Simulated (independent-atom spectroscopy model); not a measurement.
# X-ray reflectivity of ZnSe / LiNbO₃ / In₂O₃ / Ni / Si

Model calculation of the specular X-ray reflectivity by Parratt recursion with Névot-Croce roughness and Henke factors; no beam divergence or background; θ is the grazing angle of incidence, not 2θ. Photon energy 10000 eV; layers from the top.

```
 layer  density (g/cm³)  thickness (nm)  roughness of its top (nm)
  ZnSe             5.23            25.2                       0.18
LiNbO₃             3.99            1.78                       0.28
 In₂O₃             6.32            11.3                       0.59
    Ni             8.65            9.87                       0.68
    Si             2.33       substrate                       0.99
```

```
θ (°)  log₁₀ R
 0.07    -0.02
 0.09    -0.03
 0.11    -0.03
 0.13    -0.04
 0.15    -0.05
 0.17    -0.06
 0.19    -0.08
 0.21    -0.11
 0.23    -0.17
 0.25    -0.46
 0.27    -0.57
 0.29    -0.64
 0.31    -1.25
 0.33    -0.81
 0.35    -3.33
 0.37    -1.01
 0.39    -1.28
 0.41    -2.35
 0.43    -1.49
 0.45    -1.73
 0.47    -2.17
 0.49    -2.18
 0.51    -3.48
 0.53    -2.29
 0.55    -2.02
 0.57    -2.60
 0.59    -2.85
 0.61    -2.23
 0.63    -2.49
 0.65    -3.89
 0.67    -2.47
 0.69    -2.29
 0.71    -2.65
 0.73    -3.55
 0.75    -3.38
 0.77    -3.44
 0.79    -3.23
 0.81    -2.90
 0.83    -3.02
 0.85    -3.57
 0.87    -3.47
 0.89    -3.37
 0.91    -4.07
 0.93    -3.58
 0.95    -3.05
 0.97    -3.06
 0.99    -3.60
 1.01    -4.90
 1.03    -3.70
 1.05    -3.56
```

The reflectivity stays below one half from 0.25° on. Away from its ends the grid shows 11 minima deeper than 0.02 in log₁₀ R, and log₁₀ R is -3.6 at 1.05°. Above the critical angle this step would barely resolve the fastest fringes.
